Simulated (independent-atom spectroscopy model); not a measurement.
Data sheet for TiTl₂F₆ from an independent-atom model

Density 6.556 g/cm³ (from a DFT-relaxed cell); formula mass 571 g/mol; mass fractions Ti 8.4 %, Tl 71.6 %, F 20.0 %.

**Photon attenuation.** Calculated by the mixture rule from the Elam, Ravel and Sieber tables (narrow beam).

```tsv
hν (keV)	μ/ρ (cm²/g)	half-value layer (mm)	photo (%)	coherent (%)	incoherent (%)
4.2	804.5	0.00131	99.2	0.8	0.0
18.4	75.87	0.0139	97.4	2.5	0.1
20	61.44	0.0172	97.1	2.8	0.1
40	10.16	0.104	92.4	6.6	1.0
80	1.738	0.608	80.8	12.8	6.4
100	3.918	0.270	93.3	3.9	2.8
106	3.385	0.312	92.7	4.1	3.2
122.1	2.384	0.444	91.0	4.6	4.5
140.5	1.690	0.626	88.8	5.0	6.2
356	0.2276	4.65	57.5	6.8	35.6
```

**X-ray optical constants.** Calculated from Henke scattering factors for independent atoms, n = 1 − δ + iβ; rough below about 100 eV and near edges. The attenuation length counts photoabsorption alone, and no critical angle is given where β exceeds 0.3 δ.

| hν (eV) | δ | β | attenuation length (μm) | critical angle (°) |
| --- | --- | --- | --- | --- |
| 91.84 | 5.309e-02 | 3.291e-02 | 0.0326 | – |
| 183.3 | 1.241e-02 | 3.655e-03 | 0.147 | 9.03 |
| 259 | 5.665e-03 | 2.779e-03 | 0.137 | – |
| 277 | 4.997e-03 | 2.683e-03 | 0.133 | – |
| 492 | 2.125e-03 | 1.539e-03 | 0.130 | – |
| 524.9 | 1.986e-03 | 1.343e-03 | 0.140 | – |
| 639 | 1.449e-03 | 8.603e-04 | 0.179 | – |
| 1253.6 | 5.687e-04 | 1.767e-04 | 0.445 | – |
| 6310 | 2.771e-05 | 3.359e-06 | 4.65 | 0.427 |
| 9251.7 | 1.281e-05 | 8.516e-07 | 12.5 | 0.290 |

The total electron density is 1.65 per Å³.

**Photoelectron survey.** Simulated without chemical shifts from Dirac-Slater cross sections, dipole angular factors and TPP-2M paths; analyser transmission is flat. The TPP-2M gap parameter is set to 0, which shortens the paths if the solid is an insulator. Listed are full shells bound by more than 14 eV, with kinetic energy above 150 eV and area above 1 % of the strongest (a doublet is listed only if both partners pass the cuts on binding and kinetic energy, and then whole if its stronger partner passes 1 %); Auger lines and the 2s levels of N, O and F are left out, and shallow levels are bands in real solids.

Conditions: photon energy 1486.7 eV, 60° between source and analyser.

```
binding energy (eV)  assignment  relative intensity
               32.6       Ti 3p                 3.7
               58.7       Ti 3s                 2.2
               73.5    Tl 5p3/2                11.5
               94.6    Tl 5p1/2                 4.6
              117.8    Tl 4f7/2               100.0
              122.2    Tl 4f5/2                78.4
              136.0       Tl 5s                 4.7
              385.0    Tl 4d5/2                93.9
              405.7    Tl 4d3/2                62.6
              453.8    Ti 2p3/2                18.2
              460.2    Ti 2p1/2                 9.4
              560.9       Ti 2s                11.2
              609.5    Tl 4p3/2                39.7
              685.4        F 1s                81.4
              720.5    Tl 4p1/2                12.3
              846.2       Tl 4s                10.3
```

**X-ray fluorescence.** Simulated primary fluorescence of a thick homogeneous sample (Sherman equation, xraylib cascade cross sections); no secondary enhancement or detector response. Only a fixed set of main lines is modelled (Kα, Kβ; from Sc Lℓ, Lη, Lα, Lβ1-4,6,15, Lγ1-3; from Gd Mα and Mβ, which are rough), and Siegbahn partners within 80 eV are merged at their weighted mean. Lines under 1 keV or 0.3 % are left out.

Conditions: 17.479 keV photons, incidence 90°, take-off 30° from the surface.

| energy (keV) | assignment | relative intensity | depth (μm) |
| --- | --- | --- | --- |
| 2.270 | Tl Mα1,2 | 2.5 | 0.85 |
| 2.362 | Tl Mβ | 1.6 | 0.93 |
| 4.509 | Ti Kα1,2 | 0.68 | 1.1 |
| 8.953 | Tl Lℓ | 4.5 | 4.3 |
| 10.172 | Tl Lα2 | 11.2 | 5.4 |
| 10.268 | Tl Lα1 | 100.0 | 5.5 |
| 10.994 | Tl Lη | 1.9 | 6.2 |
| 11.812 | Tl Lβ6 | 1.8 | 7.0 |
| 11.931 | Tl Lβ4 | 6.8 | 7.1 |
| 12.213 | Tl Lβ1 | 82.9 | 7.3 |
| 12.269 | Tl Lβ2,15 | 28.2 | 7.4 |
| 12.390 | Tl Lβ3 | 8.1 | 7.5 |
| 14.291 | Tl Lγ1 | 12.9 | 5.6 |
| 14.625 | Tl Lγ2 | 1.5 | 5.9 |
| 14.738 | Tl Lγ3 | 1.4 | 4.8 |

The depth is the 1/e sampling depth of each line in this geometry.
